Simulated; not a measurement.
## Phonons of rocksalt-structured FrCl

Computed with an electronic-structure code (plane waves, PAW, 600 eV cutoff): PBEsol, scalar-relativistic, no spin polarisation, Gaussian smearing of 0.05 eV. The datasets are the program's generated set soft_2.

```yaml
crystal:
  lattice:
    - [0.00000, 3.52026, 3.52026]
    - [3.52026, 0.00000, 3.52026]
    - [3.52026, 3.52026, 0.00000]
  atoms:
    - { symbol: Fr, position: [0.50000, 0.50000, 0.50000] }
    - { symbol: Cl, position: [0.00000, 0.00000, 0.00000] }
```

The structure was built from a prototype; whether the compound forms in it isn't claimed.

Force constants come from finite displacements in a 2×2×2 supercell (the unit cell's 6×6×6 k-mesh, folded to it); the long-range dipole term is included. Masses typed (u): Fr 223.0. Points in reciprocal vectors of this cell: Γ = (0.000, 0.000, 0.000), X = (0.500, 0.000, 0.500), U = (0.625, 0.250, 0.625), K = (0.375, 0.375, 0.750), L = (0.500, 0.500, 0.500), W = (0.500, 0.250, 0.750).

Question: Is the structure dynamically stable along this path, and where does the spectrum end?

Answer: Yes: no branch is imaginary beyond numerical noise. The highest frequency is 142 cm⁻¹, at Γ. Points that don't fit the supercell are interpolated.

Frequencies at the named points (cm⁻¹, imaginary ones negative):
```
point             ω (cm⁻¹)
    Γ      0 0 0 91 91 142
    X    22 22 41 93 93 99
    U  29 37 40 93 101 103
    K  29 37 40 93 101 103
    L   36 36 56 98 98 132
    W  34 34 40 96 100 100
```

Question: What does the harmonic approximation give for the vibrational free energy, entropy and heat capacity?

Answer: Zero-point energy 12.9 meV/atom.
| T (K) | F_vib (meV/atom) | S (J/K per mole of atoms) | C_V (J/K per mole of atoms) |
| --- | --- | --- | --- |
| 100 | -2.9 | 30.2 | 22.6 |
| 200 | -43.6 | 46.6 | 24.3 |
| 300 | -97.3 | 56.5 | 24.7 |
| 400 | -159.8 | 63.6 | 24.8 |
| 500 | -228.7 | 69.2 | 24.8 |
| 600 | -302.9 | 73.7 | 24.9 |
| 700 | -381.3 | 77.6 | 24.9 |
| 800 | -463.4 | 80.9 | 24.9 |
| 900 | -548.8 | 83.8 | 24.9 |
| 1000 | -637.1 | 86.4 | 24.9 |

The highest mode, 142 cm⁻¹, is worth 200 K. At 300 K the heat capacity has reached 99 % of the classical limit 3R = 24.9 J/K per mole of atoms, since all modes lie under k_BT.

Cost: 58 s on 4 threads of Arm Neoverse V2, on a shared host, peak memory 4 GiB.

No spin–orbit coupling, a notable omission for heavy elements.
